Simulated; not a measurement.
A structure of BaTiO₃ relaxed with PBEsol (plane waves to 420 eV, PAW, scalar-relativistic); single points at other levels follow on the same geometry (PAW; PBEsol+SOC at 420 eV on a 8×8×8 k-mesh; spin-orbit coupling only where +SOC is written). Space group R3m (No. 160).

Space group R3m, hexagonal axes (No. 160); a = b = 5.635 Å, c = 6.926 Å, α = β = 90.00°, γ = 120.00°

| atom | site | symmetry | x | y | z |
|---|---|---|---|---|---|
| Ba | 3a | 3m | 0.0000 | 0.0000 | 0.4736 |
| Ti | 3a | 3m | 0.0000 | 0.0000 | 0.9626 |
| O | 9b | .m | 0.3375 | 0.1688 | 0.1544 |
(The calculation used a cell of 5 atoms; values per cell refer to that cell.)

```
level       gap (eV)      kind  conduction minimum
----------  --------  --------  ------------------
PBEsol          2.32  indirect                   Γ
PBEsol+SOC       [?]       [?]                 [?]
```

Task: What belongs in the gaps?

Result: 
- PBEsol+SOC, gap (eV): 2.31
- PBEsol+SOC, kind: indirect
- PBEsol+SOC, conduction minimum: Γ

The shift from spin-orbit coupling is approximate. No spin polarisation in the result.

The run could not lose the symmetry of its start.

The first start was generated by placing the elements on the sites of a structure type. A measured structure of BaTiO3 has the same space group, R3m (No. 160); the sites were not compared with it. Another known form has space group No. 99.
